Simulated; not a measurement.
**LiAt (space group P6_3mc, from a cell of LiI)**

Method: PBEsol, scalar-relativistic; no spin polarisation; PAW, 600 eV, Γ-centred 6×6×4 mesh, 0.05 eV Gaussian smearing. The datasets are the program's generated set soft_2.

```cif
data_structure
_symmetry_space_group_name_H-M 'P6_3mc'
_symmetry_Int_Tables_number 186
_cell_length_a 4.6549
_cell_length_b 4.6549
_cell_length_c 7.4729
_cell_angle_alpha 90.000
_cell_angle_beta 90.000
_cell_angle_gamma 120.000
_cell_volume 140.23
loop_
_atom_site_label
_atom_site_type_symbol
_atom_site_symmetry_multiplicity
_atom_site_Wyckoff_symbol
_atom_site_fract_x
_atom_site_fract_y
_atom_site_fract_z
_atom_site_occupancy
At1 At 2 b 0.33333 0.66667 0.37721 1
Li1 Li 2 b 0.33333 0.66667 0.99779 1
```

The start was a prototype's sites filled with these elements, not a measured cell.

The cell above was scaled in volume, and shape and atoms were relaxed at each volume within its symmetry. Energies are counted from the cell above.

The cell is relaxed to zero pressure at this level.

| V (Å³/atom) | ΔE (meV/atom) | P from the stress (GPa) |
| --- | --- | --- |
| 33.655 | 2.72 | 0.64 |
| 34.356 | 0.66 | 0.30 |
| 35.057 | 0.00 | 0.00 |
| 35.758 | 0.61 | -0.27 |
| 36.459 | 2.35 | -0.52 |

Question: Do the energies and the pressures agree? Compare −ΔE/ΔV between neighbouring points (1 meV/Å³ = 0.1602 GPa) with the mean of their pressures.

Answer: 
| interval (Å³/atom) | −ΔE/ΔV (GPa) | mean P (GPa) |
| --- | --- | --- |
| 33.65 to 34.36 | 0.5 | 0.5 |
| 34.36 to 35.06 | 0.1 | 0.2 |
| 35.06 to 35.76 | -0.1 | -0.1 |
| 35.76 to 36.46 | -0.4 | -0.4 |
They differ by 0.00 GPa at most.

Question: What do the two routes give for V0, B0 and B0′?

Answer: A third-order Birch–Murnaghan fit of the energies: V0 = 35.06 Å³/atom, B0 = 14.4 GPa, B0′ = 4.4. A polynomial of P in ln V, with B = −dP/d ln V at P = 0: V0 = 35.06 Å³/atom, B0 = 14.4 GPa, B0′ = 4.4.

B0·V0 = 14.4 GPa × 35.06 Å³ = 3.15 eV/atom sets the scale: near the minimum ΔE ≈ ½ B0 V0 x², with x = V/V0 − 1, and a pressure of 0.14 GPa squeezes the volume by about 1 %. At the ends of the curve: x = −4.0 % predicts 2.5 meV/atom and the run gives 2.7; x = +4.0 % predicts 2.5 meV/atom and the run gives 2.3. The curve is steeper than the parabola on the compressed side and flatter on the expanded side: the bulk modulus rises with pressure.

 Scalar-relativistic only: spin–orbit splittings of the heavy atoms' levels are missing. The cutoff lies a little under the one recommended for one of the datasets.

Run time: one of the runs behind this, the PBEsol single point (4 atoms in its input), needed 58 s of wall time on 4 threads of Arm Neoverse N1, with a peak memory of 1.1 GiB. Command: `dft run input.yaml --threads 4 --pin off --max-ram 4096MiB --backend cpu --events-out ev --progress --plain --runs-dir out`. The host was shared, so the time is rough. The program was a development build.
